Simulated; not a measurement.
In the unnamed program at the LDA level (PAW), N in the tetragonal phase (P4_2/mnm; N on 4f) relaxes to a = 3.713 Å, c = 4.966 Å.

It is gapped at this level: 6.18 eV (indirect). The valence maximum lies at A and the conduction minimum at Γ.

The workflow started from a Materials Project entry (that database holds measured and hypothetical structures alike); the Crystallography Open Database copy checked does not list it. It is not the usual solid phase (space group No. 205). The cell was relaxed with LDA under the symmetry of its start; whether a distortion lowers the energy is not shown. The substance is a gas or liquid at ambient conditions. A crystal of weakly bound molecules computed without a dispersion correction: the cell and the soft elastic constants depend strongly on that.

Potentials: the earlier of the program's two PAW sets. The files were generated under PBE; for other functionals the program regenerates the frozen cores, and for LDA and PBEsol the local potential too.
